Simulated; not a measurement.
## Strain and the gap of GeSi (wurtzite)

GeSi in the wurtzite structure, relaxed with r2SCAN. Space group P6_3mc (No. 186), hexagonal; conventional cell a = 3.906 Å, c = 6.448 Å, 21.30 Å³ an atom. Ge is surrounded by 4 Si at 2.40–2.41 Å; Si is surrounded by 4 Ge at 2.40–2.41 Å.

The axes x, y and z are those of this cell:
```
CELL_PARAMETERS angstrom
3.90644 0.00000 0.00000
-1.95322 3.38307 0.00000
0.00000 0.00000 6.44781
ATOMIC_POSITIONS crystal
Ge 0.33333 0.66667 0.00040
Ge 0.66667 0.33333 0.50040
Si 0.33333 0.66667 0.37460
Si 0.66667 0.33333 0.87460
```

Unstrained: With PBE the valence top lies at Γ and the conduction bottom at M, 0.449 eV higher; the smallest vertical gap, at Γ, is 0.456 eV. Least and direct gap differ so little that the kind isn't settled. A second conduction valley, at Γ, lies only 7 meV higher, so their order isn't settled. The r2SCAN gap is indirect, 0.657 eV (Γ to M), below the direct gap of 0.771 eV at Γ. HSE06 gives an indirect gap of 0.972 eV, from Γ to M; the least direct gap is 1.087 eV at Γ. Meshes: PBE 12×12×4, r2SCAN 12×12×4, HSE06 6×6×4. Strains are changes of length per length. After each strain the atoms were relaxed again with r2SCAN within the symmetry that the strain leaves, so tilts or polar shifts that break it weren't tested; points keep the names that they have in the unstrained zone. All values are calculated for a non-magnetic cell, which may be hypothetical.

Changes of the least gap in eV (an overlap counts as a negative gap):
```
                           strain  volume change (%)  space group     PBE  r2SCAN   HSE06  energy rise, r2SCAN (meV/atom)
isotropic -5.96 % on every length              -16.8       P6_3mc  -0.387  -0.370  -0.392                           220.3
biaxial -5.5 % in x and y, z held              -10.7       P6_3mc  -0.394  -0.364       –                           100.9
```

Isotropic -5.96 % on every length. HSE06: the gap goes from 0.972 to 0.580 eV (-0.392 eV); with r2SCAN the top three valence levels at Γ, grouped 2+1 from the top over 318 meV, become 2+1 over 474 meV. Stress change with r2SCAN, compression positive: xx +22.82, yy +22.82, zz +23.95 GPa. For HSE06, dE_g/d ln V = 2.1 eV over this step.

Biaxial -5.5 % in x and y, z held. r2SCAN: the gap goes from 0.657 to 0.293 eV (-0.364 eV); the edges go from Γ → M to Γ → (0, -1/2, 0.385); with r2SCAN the top three valence levels at Γ, grouped 2+1 from the top over 318 meV, become 2+1 over 1112 meV. Stress change with r2SCAN, compression positive: xx +15.71, yy +15.71, zz +4.62 GPa.

The runs are scalar-relativistic, without spin-orbit coupling.

The meshes of the hybrids are coarse, so their gaps aren't converged to the digits shown.

The splittings at Γ are without spin-orbit coupling, which regroups them where it is of like size or larger.

Wall-clock times with 4 atoms in the input: PBE single point (3 runs), 2.9 to 7.3 s each; r2SCAN single point (3 runs), 6.1 to 11 s each; HSE06 single point (2 runs), 82 s to 2.4 min each. They ran on 2 to 4 threads of Arm Neoverse V2 (where recorded). Each time covers all that its run computed. Some hosts were shared, and the program was a development build.
